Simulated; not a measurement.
Al₂O₃ in space group R-3 (No. 148; Al on 3a, Al on 3b, Al on 6c, O on 18f) at seven volumes, DFT-PBEsol with PAW potentials, shape and atoms relaxed at each. One row is withheld.

```tsv
V (Å³/atom)	P (GPa)	gap on the k-mesh (eV)
8.183	?	?
8.453	13.66	6.44
8.723	6.30	6.14
8.993	0.00	5.83
9.263	-5.39	5.53
9.532	-9.99	5.23
9.802	-13.91	4.95
```

Question: Fit the shown pressures and predict the withheld one.

Answer: P = (3/2)B₀(x^(7/2) − x^(5/2))[1 + (3/4)(B′ − 4)(x − 1)] with x = (V₀/V)^(2/3). Least squares on the six rows gives V₀ = 8.993 Å³/atom, B₀ = 194 GPa, B′ = 4.22. At V = 8.183, x = 1.0649 and P = 22.36 GPa. The run itself gave 22.26 GPa.

Question: Do the same for the gap.

Answer: A parabola in y = ln(V/V₀) gives E_g = 5.83 + (-10.1)y + (-2)y² eV; at y = -0.0944 that is 6.76 eV. The run gave 6.73 eV.

The first step of the workflow began from a Materials Project structure, measured or hypothetical; the Crystallography Open Database copy checked does not list it. It is not the phase usual at ambient conditions (space group No. 167). The PBEsol relaxation kept the symmetry of its start; whether a distortion lowers the energy is not shown.

Potentials: the earlier of the program's two PAW sets. The files were generated under PBE; for other functionals the program regenerates the frozen cores, and for LDA and PBEsol the local potential too.
